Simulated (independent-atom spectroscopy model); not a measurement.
Simulated ion backscattering from a thin film (Rutherford cross sections with L'Ecuyer screening, mean atomic weights, no energy loss or resonances); ideal resolution, and atoms about as light as the ion give no peak. Conditions: 1 MeV ⁴He ions, scattering angle 160°.

Problem. Every element of the compound shows at least one peak. Which elements are present, and in what ratio?

```
energy (keV)  relative intensity
         221                0.36
         573                21.7
         737               100.0
```

In this model the signal per atom, relative to the largest, is 0.0364 for the peak at 221, 0.362 for the peak at 573, 1.00 for the peak at 737.

Solution. V₁₀Si₆B. Assignments: 221 B, 573 Si, 737 V. Intensity over signal per atom gives B 0.36/0.0364 ≈ 10, Si 21.7/0.362 ≈ 60, V 100.0/1.00 ≈ 100, in the ratio 1 : 6 : 10.
